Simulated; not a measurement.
Relaxed candidate structures of Mn$_{3}$N$_{2}$:

A. I4/mmm (No. 139), tI10; a = 2.794 Å, b = 2.794 Å, c = 11.850 Å, α = 90.00°, β = 90.00°, γ = 90.00°; Mn 4e (0.000, 0.000, 0.321); Mn 2a (0.000, 0.000, 0.000); N 4e (0.000, 0.000, 0.157); ferromagnetic

B. I4/mmm (No. 139), tI10; a = 2.7355 Å, b = 2.7355 Å, c = 11.2337 Å, α = 90.00°, β = 90.00°, γ = 90.00°; Mn 4e (0.000, 0.000, 0.349); Mn 2a (0.000, 0.000, 0.000); N 4e (0.000, 0.000, 0.166); non-magnetic

Q: Put the candidates in order of energy per atom, lowest first, for PBEsol (plane waves to 420 eV, PAW, scalar-relativistic).

A: A (reference), B (+0.09 eV/atom)

Each run could gain symmetry but not lose that of its start, so entries can be saddle points. From databases, or of a type measured for this composition: I4/mmm, tI10, ferromagnetic. B is the same structure relaxed again without spin polarisation, so the difference is that between two spin states, each in its own relaxed cell. Static energies at zero pressure. Both runs use a 16 × 16 × 16 k-mesh. Antiferromagnetic order, which Mn$_{3}$N$_{2}$ shows in experiment, is not among the candidates.
